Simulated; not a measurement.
## How far is this BAs from the hull?

These are results of DFT PBE, scalar-relativistic, plane waves, PAW, not measurements. Settings: cutoff 420 eV, Γ-centred meshes spaced at most about 0.3 Å⁻¹ (2π included), Gaussian smearing. No spin polarisation.

Energies over the elements count from the elements' standard structures at the same level, with no fitted energy shifts.

Temperature and zero-point effects are left out. The reference form of As is held partly by dispersion forces, which this level lacks.

The competitors are the elements and 2 reference phases of this chemical system (from databases or known types: B6As, BAs), relaxed at the same level; other known phases may be missing.

The candidate was reached from: 4-connected net, two elements spread over the vertices.

```yaml
crystal:
  lattice:
    - [5.05194, 0.00000, 0.00000]
    - [-0.09017, 5.16786, 0.00000]
    - [-0.25118, -0.02347, 6.17928]
  atoms:
    - { symbol: B, position: [0.40327, 0.40731, 0.51461] }
    - { symbol: B, position: [0.05535, 0.88114, 0.23711] }
    - { symbol: B, position: [0.70520, 0.85859, 0.24634] }
    - { symbol: B, position: [0.35495, 0.14978, 0.69658] }
    - { symbol: B, position: [0.12572, 0.65501, 0.02745] }
    - { symbol: B, position: [0.90136, 0.65367, 0.80447] }
    - { symbol: As, position: [0.55055, 0.63021, 0.99445] }
    - { symbol: As, position: [0.96392, 0.04861, 0.74997] }
    - { symbol: As, position: [0.59767, 0.15370, 0.98760] }
    - { symbol: As, position: [0.38409, 0.83069, 0.46673] }
    - { symbol: As, position: [0.14447, 0.31679, 0.24593] }
    - { symbol: As, position: [0.81344, 0.41451, 0.52875] }
```

Problem. Into what would it decompose?

Solution. Its formation energy is 0.418 eV/atom. The lowest competing mixture at this composition is this:

```
phase     space group             source  share of atoms  ΔE_f (eV/atom)
   As               -            element          0.4167         -0.0005
 B6As  R-3m (No. 166)  Materials Project          0.5833          -0.174
```

The lowest database cell of As (-0.0005) lies slightly below the reference, hence the non-zero entry.

The mixture lies at -0.102 eV/atom, and the candidate lies 0.52 eV/atom above it. The candidate matches no cell in the subsets of the Crystallography Open Database and the Materials Project at hand. The margin is far too high for a likely synthesis. The Crystallography Open Database lists this formula in another space group (No. 216). It holds B–B units of three or more atoms (shortest 1.75 Å) and As–As units of three or more atoms (shortest 2.45 Å).
